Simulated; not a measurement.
A run. Input:

Input:
```yaml
crystal:
  lattice:
    - [4.4027249353, 0.0, 0.0]
    - [0.0, 4.4027249353, 0.0]
    - [0.0, 0.0, 2.5388812807]
  atoms:
    - { symbol: B, position: [0.1741795801, 0.1741795801, 0.0] }
    - { symbol: B, position: [0.8258204199, 0.8258204199, 0.0] }
    - { symbol: N, position: [0.8122755299, 0.1877244701, 0.0] }
    - { symbol: N, position: [0.1877244701, 0.8122755299, 0.0] }
    - { symbol: N, position: [0.6877244701, 0.6877244701, 0.5] }
    - { symbol: N, position: [0.3122755299, 0.3122755299, 0.5] }
    - { symbol: B, position: [0.3258204199, 0.6741795801, 0.5] }
    - { symbol: B, position: [0.6741795801, 0.3258204199, 0.5] }
kpoints:
  mp_grid: { grid: [6, 6, 11] }
  band_path:
    path:
      - [[0.0, 0.0, 0.0], [0.0, 0.5, 0.0], [0.5, 0.5, 0.0], [0.0, 0.0, 0.0], [0.0, 0.0, 0.5], [0.0, 0.5, 0.5], [0.5, 0.5, 0.5], [0.0, 0.0, 0.5]]  # Γ-X-M-Γ-Z-R-A-Z
      - [[0.0, 0.5, 0.0], [0.0, 0.5, 0.5]]  # X-R
      - [[0.5, 0.5, 0.0], [0.5, 0.5, 0.5]]  # M-A
      - [VBM, CBM]
    npoints: 12
hamiltonian:
  xc: r2scan
  pseudopotentials: { kind: paw }
scf:
  n_extra_bands: 16
  convergence: { dr2_threshold: 0.0000000001 }
  occupations: { method: fixed }
checkpoint: { write: static.run }
output:
  forces: true
  stress: true
  eigenvalues: true
  cutoff_correction: 700 eV
  dos:
    e_range: [-15.0, 12.0]
    de: 0.05
    nscf_kmesh: { grid: [10, 10, 16] }
    projected: { site_lists: { cell: [B, N] } }
```

Output (shortened):

```
Pseudopotential: B, paw, valence charge 3
Pseudopotential: N, paw, valence charge 5
Functional definition: r2SCAN
Crystal: 8 atoms, lattice volume = 49.214 Å³
Basis set: ecut = 500 eV, 1261 PW (Γ), exchange–correlation on 144×144×80 points (64 copies of the dense FFT grid, shifted against one another)
Bands: 32, of which v1, the nominal top of the filled ones, is band 16 counted from 1 (15 counted from 0)
Symmetry: 16 space group operations
Space group: P42/mnm (ITA 136), of the structure as read, at distance tolerance 3.7e-5 Å
k-points: 60 of 396
SCF iter   1: F=—  HF=-2174.783020 eV  |F-HF|=—  |Δ(HF+E_count)|=         —  Δρ=1.15e-2  dr2=3.67e-2  dr2_τ=1.30e0  ethr=1.77e-3  ⟨swp⟩=5.7  Hψ=7723  notcnv=0  defer=827
preconditioner: auto → none
SCF iter   2: F=—  HF=-2175.148691 eV  |F-HF|=—  |Δ(HF+E_count)|=   3.66e-1  Δρ=6.75e-3  dr2=8.33e-3  dr2_τ=5.32e-4  ethr=1.15e-4  ⟨swp⟩=2.5  Hψ=3530  notcnv=0  defer=836
SCF iter   3: F=—  HF=-2175.149807 eV  |F-HF|=—  |Δ(HF+E_count)|=   1.12e-3  Δρ=6.50e-4  dr2=7.60e-5  dr2_τ=7.89e-5  ethr=2.60e-5  ⟨swp⟩=2.9  Hψ=2380  notcnv=0  defer=838
SCF iter   4: F=—  HF=-2175.149851 eV  |F-HF|=—  |Δ(HF+E_count)|=   4.37e-5  Δρ=1.44e-4  dr2=3.14e-6  dr2_τ=3.20e-7  ethr=2.37e-7  ⟨swp⟩=2.4  Hψ=2312  notcnv=0  defer=693
SCF iter   5: F=—  HF=-2175.149854 eV  |F-HF|=—  |Δ(HF+E_count)|=   3.07e-6  Δρ=2.61e-5  dr2=1.43e-7  dr2_τ=1.26e-8  ethr=9.82e-9  ⟨swp⟩=2.1  Hψ=2117  notcnv=0  defer=559
SCF iter   6: F=—  HF=-2175.149854 eV  |F-HF|=—  |Δ(HF+E_count)|=   3.47e-8  Δρ=5.72e-6  dr2=1.18e-8  dr2_τ=1.13e-9  ethr=4.48e-10  ⟨swp⟩=2.0  Hψ=2299  notcnv=0  defer=559
SCF iter   7: F=-2175.149854 eV  HF=-2175.149854 eV  |F-HF|=3.64e-11  |Δ(HF+E_count)|=   1.88e-9  Δρ=3.73e-7  dr2=2.88e-11  dr2_τ=9.70e-12  ethr=1.00e-12  ⟨swp⟩=8.6  Hψ=11668  notcnv=0
SCF 1 converged in 7 iterations: F = -2175.149854 eV  dr2 = 2.88e-11
NSCF: frozen V_eff on 40 k-points
NSCF: frozen V_eff on 40 k-points
NSCF: frozen V_eff on 40 k-points
NSCF: frozen V_eff on 6 k-points
NSCF: frozen V_eff on 8 k-points
NSCF: frozen V_eff on 13 k-points
NSCF: frozen V_eff on 19 k-points
NSCF: frozen V_eff on 12 k-points
NSCF: frozen V_eff on 19 k-points
NSCF: frozen V_eff on 13 k-points
NSCF: frozen V_eff on 19 k-points
NSCF: frozen V_eff on 4 k-points
NSCF: frozen V_eff on 124 k-points
NSCF: frozen V_eff on 189 k-points
SCF converged after 7 iterations
Free energy (F): -2175.149854 eV
Harris-Foulkes:  -2175.149854 eV  (|F-HF|=3.64e-11)
Internal energy: -2175.149854 eV  (E = F + TS)
E sigma→0 (E₀):  -2175.149854 eV
Estimated correction to a cutoff of 700 eV: -0.010711 eV
Fermi energy:    10.432658 eV
--- Per-component energies (eV) ---
  E_band       = 67.656999
  E_kinetic    = 743.174033
  E_local      = -773.020895  (includes V_loc(G=0)·N_el)
  E_nonlocal   = 223.751494
  E_hartree    = 224.430232
  E_xc         = -368.754094
  E_vxc        = -510.630044  (∫ρ·V_xc dr)
  E_paw        = -837.923124  (= ΣΔE_a)
  E_vpaw       = -92.650831  (= ΣTr[D̂ρ^β])
  E_aug_tail   = 0.000065  (compensation charges beyond the density's cutoff)
  E_vtau       = 28.172625  (kinetic-family band-sum trace: ∫τ·v_τ [+ j·A + Jᵃ·Aᵃ] dr)
  E_ewald      = -1386.615538
  E_core_change = -0.192027  (= ΣΔE_core)
  E_smearing   =  0.000000  (= −TS)
  E_closure    = 0.000000  (closes the sum)
  Σ components = -2175.149854   (vs F -2175.149854, Δ=0.00e0)
  [band-id]    e_kinetic+e_local+e_nonlocal+2·e_hartree+e_vxc+e_vpaw+e_augmentation_tail+e_vtau = 67.656910   (vs E_band 67.656999, Δ=-8.81e-5)
--- Forces (eV/Å), atoms counted from 1 ---
  atom   1  B      0.00023165     0.00023165     0.00000000
  atom   2  B     -0.00023165    -0.00023165     0.00000000
  atom   3  N      0.00000490    -0.00000490     0.00000000
  atom   4  N     -0.00000490     0.00000490     0.00000000
  atom   5  N     -0.00000490    -0.00000490     0.00000000
  atom   6  N      0.00000490     0.00000490     0.00000000
  atom   7  B     -0.00023165     0.00023165     0.00000000
  atom   8  B      0.00023165    -0.00023165     0.00000000
  max |Σ_I F_I| component: 4.16e-17 eV/Å
--- Stress (GPa, compression-positive) ---
       -0.001656       0.000000       0.000000
        0.000000      -0.001656       0.000000
        0.000000       0.000000       0.002420
  P = ⅓ Tr σ = -0.0003 GPa (-0.003 kbar)
--- Band table (eV; the first three rows and the last of 60) ---
  k-point 0: bands = ["-10.7932", "-6.6761", "-6.6761", "-6.3086", "0.0431", "0.9099", "2.8738", "2.8738", "4.6578", "5.3143", "8.0161", "8.0161", "9.9730", "10.2022", "10.4327", "10.4327", "18.1613", "18.7151", "19.6899", "19.6899", "19.7776", "20.6360", …
  k-point 1: bands = ["-10.6574", "-6.5694", "-6.5694", "-6.2388", "0.1048", "1.0699", "2.9920", "2.9920", "4.5532", "4.7542", "7.4499", "7.4499", "9.4456", "10.0385", "10.2938", "10.2938", "17.5985", "19.0312", "19.8222", "19.8222", "20.6183", "20.7350", …
  k-point 2: bands = ["-10.2549", "-6.2622", "-6.2622", "-6.0704", "0.2460", "1.5450", "3.3265", "3.3265", "3.5656", "4.1871", "6.1355", "6.1355", "8.1942", "9.5224", "9.8477", "9.8477", "16.3889", "20.1185", "20.1185", "21.0039", "21.0953", "21.4943", …
  k-point 59: bands = ["-6.7855", "-6.7855", "-5.3959", "-5.3959", "-0.1856", "-0.1856", "0.9475", "0.9475", "4.8838", "4.8838", "6.6870", "6.6870", "7.2552", "7.2552", "7.8564", "7.8564", "17.3539", "17.3539", "18.1582", "18.1582", "19.6612", "19.6612", …
```

Cost: very roughly 50 core-seconds on shared cores.

Space group P4_2/mnm. The start of the workflow was typed in or built on a structure type; the Crystallography Open Database copy checked does not list it. It is not the phase usual at ambient conditions (space group No. 186, 194, 216). The r²SCAN relaxation kept the symmetry of its start; its stability against distortions is not shown here.

Potentials: the later of the program's two PAW sets.

The program is a plane-wave DFT code.
